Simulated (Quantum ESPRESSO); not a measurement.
```xyz
12
Lattice="4.7351 0.0000 0.0000 0.0000 5.7509 0.0000 0.0000 0.0000 5.2471" Properties=species:S:1:pos:R:3 pbc="T T T"
Sn     2.3676     3.8269     3.9353
Sn     2.3676     1.9240     1.3118
Sn     0.0000     4.7994     1.3118
Sn     0.0000     0.9515     3.9353
O      3.4581     3.4915     0.4124
O      1.2770     2.2594     4.8347
O      3.6446     5.1349     3.0360
O      1.0906     0.6160     2.2111
O      1.0906     5.1349     4.8347
O      3.6446     0.6160     0.4124
O      1.2770     3.4915     2.2111
O      3.4581     2.2594     3.0360
```
The cell comes from the Materials Project (a computed structure). It is SnO2 in Pbcn; whether this form has been observed was not checked. Stability against distortions was not tested.

A lattice sum over point charges, one formal value an element (Sn +4, O -2), with no Sternheimer factor, costs far less than a self-consistent run. Taken along the main axis of each site's self-consistent tensor, it gives:

| site | V along that axis, point charges (a.u.) |
|---|---|
| Sn (atoms 1, 2, 3, 4) | -0.006 |
| O (atoms 5, 6, 7, 8, 9, 10, …) | -0.152 |

Q: How do the values of the PAW reconstruction of the field gradient on a scalar-relativistic PBE ground state (a modified build of Quantum ESPRESSO, JTH datasets) compare?

A: 
```tsv
site	Vzz, PAW (a.u.)	PAW over point charges
Sn	-0.273	44
O	-1.093	7.2
```
  Cores are frozen. Against all-electron runs on small test molecules, this scheme's |Vzz| missed by −2 to +6 % on O. Sn had no test against all-electron runs. Spin–orbit coupling is left out, a limit on Sn.
